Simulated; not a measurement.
## Fields on a plane of MgS (rock salt)

```xyz
2
Lattice="0.0000 2.6149 2.6149 2.6149 0.0000 2.6149 2.6149 2.6149 0.0000" Properties=species:S:1:pos:R:3 pbc="T T T"
Mg     2.6149     2.6149     2.6149
S      0.0000     0.0000     0.0000
```

The slice is a {111} plane (indices of the conventional cell) through the point (0.000, 0.000, 0.000) (fractional), spanned by u = [100] and v = [-1 2 0] in vectors of this cell: u (3.70 Å) and v (6.41 Å, at 90° to u). It covers one period; positions are fractions (u, v).

Atoms on it: S at (0.00, 0.00); S at (0.50, 0.50).

Method: PBE (plane waves to 420 eV, PAW, scalar-relativistic). k mesh 11×11×11. These are valence fields of a PAW run, semicore shells included where kept as valence: close to a nucleus they are smooth pseudo fields. MgS was relaxed with its symmetry unable to fall. The relaxation of MgS began in P3_121 and ended in this group.

```
|xxxx##@@@@%%++..  ..++%%@@@@##xx|
|xx##@@@@@@%%++..  ..++%%@@@@@@##|
|@@@@@@@@@@##--      --##@@@@@@@@|
|@@@@@@@@##++..      ..++##@@@@@@|
|@@%%%%**==::          ::==**%%%%|
|****++--..              ..--++**|
|::::..      ..::::::..      ..::|
|        ..--++******++--..      |
|      ::==**%%%%@@%%%%**==::    |
|    ..++##@@@@@@@@@@@@@@##++..  |
|    --##@@@@@@@@@@@@@@@@@@##--  |
|  ..++%%@@@@@@##xx##@@@@@@%%++..|
|  ..++%%@@@@##xxxxxx##@@@@%%++..|
|  ..**%%@@@@xxxxxxxxxx@@@@%%**..|
|  ..++%%@@@@##xxxxxx##@@@@%%++..|
|  ..++%%@@@@@@##xx##@@@@@@%%++..|
|    --##@@@@@@@@@@@@@@@@@@##--  |
|    ..++##@@@@@@@@@@@@@@##++..  |
|      ::==**%%%%@@%%%%**==::    |
|        ..--++******++--..      |
|::::..      ..::::::..      ..::|
|****++--..              ..--++**|
|@@%%%%**==::          ::==**%%%%|
|@@@@@@@@##++..      ..++##@@@@@@|
|@@@@@@@@@@##--      --##@@@@@@@@|
|xx##@@@@@@%%++..  ..++%%@@@@@@##|
|xxxx##@@@@%%++..  ..++%%@@@@##xx|
|xxxxxx@@@@%%**..  ..**%%@@@@xxxx|
```
Scale: ten equal steps from 0.06 (start of ' ') to 0.86 (end of '@'), in the order ' .:-=+*#%@'. Values: electron localisation function (ELF). The map has 16 points along u (two characters each, u = 0 at the left) and 28 along v (v = 0 in the bottom row). Points within 0.5 Å of a nucleus are blanked (x), as the pseudised field means little there.

```
|%@@@@%#***#%@@@@|
|@@@@%##***##%@@@|
|@@@@%#**+**#%@@@|
|@@%%##*+++*##%%@|
|%%###**+++**###%|
|###*****+*****##|
|****************|
|+*****#####*****|
|++**###%%%###**+|
|++*##%%@@@%%##*+|
|+**#%@@@@@@@%#**|
|**##%@@@@@@@%##*|
|**#%@@@@%@@@@%#*|
|**#%@@@% %@@@%#*|
|**#%@@@@%@@@@%#*|
|**##%@@@@@@@%##*|
|+**#%@@@@@@@%#**|
|++*##%%@@@%%##*+|
|++**###%%%###**+|
|+*****#####*****|
|****************|
|###*****+*****##|
|%%###**+++**###%|
|@@%%##*+++*##%%@|
|@@@@%#**+**#%@@@|
|@@@@%##***##%@@@|
|%@@@@%#***#%@@@@|
| %@@@%#***#%@@@%|
```
Scale: ten equal steps from -3.00 (start of ' ') to 0.05 (end of '@'), in the order ' .:-=+*#%@'. Values: log₁₀ of the valence density in e/Å³. The map has 16 points along u (one character each, u = 0 at the left) and 28 along v (v = 0 in the bottom row). The scale is logarithmic, as a density can span decades between atoms and voids; values under 0.001 e/Å³ are set to 0.001.
